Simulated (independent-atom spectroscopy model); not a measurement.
**CaSeO₃: X-ray fluorescence**

Material: CaSeO₃, density 3.904 g/cm³ (from a DFT-relaxed cell). Calculated with the Sherman equation for a thick sample under monochromatic light: primary fluorescence only, ideal detector. Only a fixed set of main lines is modelled (Kα, Kβ; from Sc Lℓ, Lη, Lα, Lβ1-4,6,15, Lγ1-3; from Gd Mα and Mβ, which are rough), and Siegbahn partners within 80 eV are merged at their weighted mean. Lines under 1 keV or 0.3 % are left out.

Conditions: 12 keV photons, incidence 60°, take-off 40° from the surface.

| energy (keV) | assignment | relative intensity | depth (μm) |
| --- | --- | --- | --- |
| 1.379 | Se Lα1,2 | 1.4 | 1.0 |
| 1.419 | Se Lβ1 | 0.74 | 1.1 |
| 3.690 | Ca Kα1,2 | 100.0 | 4.1 |
| 4.013 | Ca Kβ1,3 | 15.5 | 5.1 |

The depth is the 1/e sampling depth of each line in this geometry.

No peak is listed for O: its lines are not excited, lie outside the range or fall under the cut.
